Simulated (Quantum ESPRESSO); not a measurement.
```
LiNbF6
1.0
    2.55732     1.47647     4.55700
   -2.55732     1.47647     4.55700
    0.00000    -2.95293     4.55700
Li Nb F
1 1 6
Direct
  0.50000   0.50000   0.50000
  0.00000   0.00000   0.00000
  0.12815   0.75325   0.36355
  0.87185   0.24675   0.63645
  0.36355   0.12815   0.75325
  0.63645   0.87185   0.24675
  0.75325   0.36355   0.12815
  0.24675   0.63645   0.87185
```
The cell comes from the Materials Project (a computed structure). It is LiNbF6 in R-3; whether this form has been observed was not checked. Stability against distortions was not tested. Forces on the atoms reach 0.43 eV/Å at this level. The run has no spin polarisation.

A lattice sum over point charges, one formal value an element (Li +1, Nb +5, F -1), with no Sternheimer factor, costs far less than a self-consistent run. Taken along the main axis of each site's self-consistent tensor, it gives:

```
site                        V along that axis, point charges (a.u.)
--------------------------  ---------------------------------------
Nb (atom 2)                                                  -0.002
F (atoms 3, 4, 5, 6, 7, 8)                                    0.202
```

Task: How do the values of a PBE PAW density (pw.x of a modified build of Quantum ESPRESSO, JTH datasets) with the all-electron reconstruction of Petrilli and co-workers compare?

Result: 
```json
[
 {"site": "Nb", "Vzz, PAW (a.u.)": "-0.052", "PAW over point charges": "–"},
 {"site": "F", "Vzz, PAW (a.u.)": "0.492", "PAW over point charges": "2.4"}
]
```
  Cores are frozen. Against all-electron runs on small test molecules, this scheme's |Vzz| missed by −6 to +4 % (−29 % in KF) on F. Nb had no test against all-electron runs.
